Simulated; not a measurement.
## ZrO2, first-principles data

ZrO2:
Space group Pnma (No. 62); a = 5.577 Å, b = 3.350 Å, c = 6.498 Å, α = 90.00°, β = 90.00°, γ = 90.00°

```json
[
 {"atom": "Zr", "site": "4c", "symmetry": ".m.", "x": "0.2522", "y": "0.2500", "z": "0.3915"},
 {"atom": "O", "site": "4c", "symmetry": ".m.", "x": "0.0233", "y": "0.2500", "z": "0.6601"},
 {"atom": "O", "site": "4c", "symmetry": ".m.", "x": "0.1394", "y": "0.2500", "z": "0.0758"}
]
```

Space group Pnma (No. 62); conventional cell a = 5.577 Å, b = 3.350 Å, c = 6.498 Å, α = β = γ = 90.00°.

Method: plane-wave PAW r²SCAN. The cell and atoms are relaxed at this level. Other levels are named where they apply.

### Cell and energy

Volume per atom: 10.12 Å³
Density: 6.74 g/cm³
Formation energy from the elements (no fitted shifts): -350 kJ/mol-atom

### Electronic structure

* **Band gap**: 3.45 eV (direct)
* **Valence-band maximum**: at Γ
* **Conduction-band minimum**: at Γ
* **Electron effective mass**: 0.73, 0.91, 12 mₑ (principal values)
* **Electron effective mass with spin–orbit coupling**: 0.73, 0.91, 12 mₑ (principal values)
* **Hole effective mass**: 0.58, 1.3, 3.1 mₑ (principal values)
* **Hole effective mass with spin–orbit coupling**: 0.67, 0.99, 2.4 mₑ (principal values)
* **HSE06 gap on the r²SCAN cell**: 4.44 eV
* **Gap with spin–orbit coupling**: 3.43 eV

### Mechanics

- Bulk modulus (Birch–Murnaghan fit) = 219 GPa
- Pressure derivative B′ = 7.9

### Charges

* **Bader charges**: Zr +2.66, O -1.35 to -1.31 e

The first step of the workflow began from a Materials Project structure, measured or hypothetical; the Crystallography Open Database copy checked does not list it. It is not the phase usual at ambient conditions (space group No. 14). The r²SCAN relaxation kept the symmetry of its start; whether a distortion lowers the energy is not shown. The run is not spin-polarised. The references are the lowest solids computed at this level, not always the standard phases (solids in place of the gases). Spin–orbit coupling is left out wherever it is not named.

Potentials: the later of the program's two PAW sets.
